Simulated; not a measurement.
## ThTl₃ (AuCu3-type structure)

**What was measured.** A cell as deposited of cubic ThTl3 (space group Pm-3m), temperature not stated, from the Crystallography Open Database (1970), has a = 4.748 Å and 26.76 Å³/atom.

Method: r²SCAN, scalar-relativistic; no spin polarisation; PAW, 500 eV, 8×8×8 k-mesh, Gaussian smearing of 0.05 eV. The datasets are the program's generated set soft_2.

```
CELL_PARAMETERS angstrom
4.80403 0.00000 0.00000
0.00000 4.80403 0.00000
0.00000 0.00000 4.80403
ATOMIC_POSITIONS crystal
Th 0.00000 0.00000 0.00000
Tl 0.00000 0.50000 0.50000
Tl 0.50000 0.50000 0.00000
Tl 0.50000 0.00000 0.50000
```

The start was a prototype's sites filled with these elements; the Crystallography Open Database holds the compound in this structure.

The cell above was scaled in volume, its shape and atoms being fixed by the lattice's symmetry. Energies are counted from the cell above.

The cell is relaxed to zero pressure at this level.

```tsv
V (Å³/atom)	ΔE (meV/atom)	P (GPa)
26.61	10.0	3.0
27.16	2.4	1.4
27.72	0.0	0.0
28.27	?	?
28.83	8.3	-2.3
29.66	24.1	-3.7
```

(1) Fill in the withheld row.

(2) What do the points give for the equilibrium volume, the bulk modulus and its pressure derivative (third-order Birch–Murnaghan)?

Answers:

(1) ΔE (meV/atom): 2.2, P (GPa): -1.2.

(2) V0 = 27.72 Å³/atom, B0 = 66 GPa, B0′ = 5.4.

B0·V0 = 65.9 GPa × 27.72 Å³ = 11.40 eV/atom sets the scale: near the minimum ΔE ≈ ½ B0 V0 x², with x = V/V0 − 1, and a pressure of 0.7 GPa squeezes the volume by about 1 %. At the ends of the curve: x = −4.0 % predicts 9.2 meV/atom and the run gives 10.0; x = +7.0 % predicts 27.8 meV/atom and the run gives 24.1. Compression costs more and expansion less than the parabola says, since the crystal stiffens as it shrinks; B0′ measures that.

**Against experiment.** r²SCAN gives 4.804 Å and 27.72 Å³/atom, +3.6 % in volume (+1.2 % in length) from the database's cell. The static lattice lacks zero-point motion and thermal expansion, roughly 0.7 to 1.7 % in volume at 300 K (room temperature assumed) by Grüneisen's rule, γ·3k_BT/(B0·V0) with γ of 1 to 2.5, so this level's own overestimate is larger than the figure, nearer 4.3 to 5.3 %. Spin–orbit coupling, left out, also moves the volume of such heavy elements' compounds.

No spin–orbit coupling, a notable omission for heavy elements. The run is a metal.

Timing: 6 of the runs behind this (r2SCAN single point; inputs of 4 atoms) took 4.5 to 22 s of wall time each (median 5.2 s), on 4 threads of Arm Neoverse V1. Launch command: `dft run input.yaml --threads 4 --pin off --max-ram 6144MiB --backend cpu --events-out ev --progress --plain --runs-dir out`. The hosts were shared, and the program was a development build.
